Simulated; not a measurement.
With r²SCAN (plane waves, PAW), Y in the dhcp (α-La type) structure (P6_3/mmc) relaxes to a = 3.631 Å, c = 11.780 Å.

Electronic character: metallic (no gap). The magnetic state found is antiferromagnetic.

The workflow started from a Materials Project entry (that database holds measured and hypothetical structures alike). Its sites differ from those of the usual phase in this space group: another stacking or structure type. Symmetry was held in the r²SCAN relaxation, as lowered by the spin order; its stability against distortions is not shown here. Magnetic state: antiferromagnetic, chosen from 4 collinear starts compared on coarse meshes (ties went to the first, and starts can fall back to one state), not a proven ground state. Other orbital occupations within this spin state were not tried. Axis ratios of metals converge slowly with the k-mesh, so a and c are less sure than the volume. Spin–orbit coupling is left out wherever it is not named.

Potentials: the later of the program's two PAW sets.
